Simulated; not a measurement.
Task: FeBiO₃ in space group R3c (No. 161; Fe on 6a, Bi on 6a, O on 18b) is relaxed with DFT-r²SCAN with PAW potentials. What lattice parameters of the conventional cell result?

Result: a = 5.578 Å, c = 13.867 Å.

These are the values of the symmetrised cell.

Task: Give the free coordinates with the occupied sites.

Result: In one choice of origin and axes:

| atom | site | symmetry | x | y | z |
|---|---|---|---|---|---|
| Fe | 6a | 3. | 0.0000 | 0.0000 | 0.2218 |
| Bi | 6a | 3. | 0.0000 | 0.0000 | 0.4999 |
| O | 18b | 1 | 0.3155 | 0.2243 | 0.1184 |

Task: Is it a metal or does it have a gap at this level?

Result: A gap of 1.93 eV, indirect.

The r²SCAN relaxation kept the symmetry of its start, as lowered by the spin order. Spin order of the final state: antiferromagnetic, chosen from 4 collinear starts compared on coarse meshes (ties went to the first, and starts can fall back to one state), not a proven ground state. Textbook magnetic order: antiferromagnetic. Other orbital occupations within this spin state were not tried. No Hubbard U is applied. Scalar-relativistic: spin–orbit coupling is off unless named, which matters more the heavier the elements.

Potentials: the later of the program's two PAW sets.
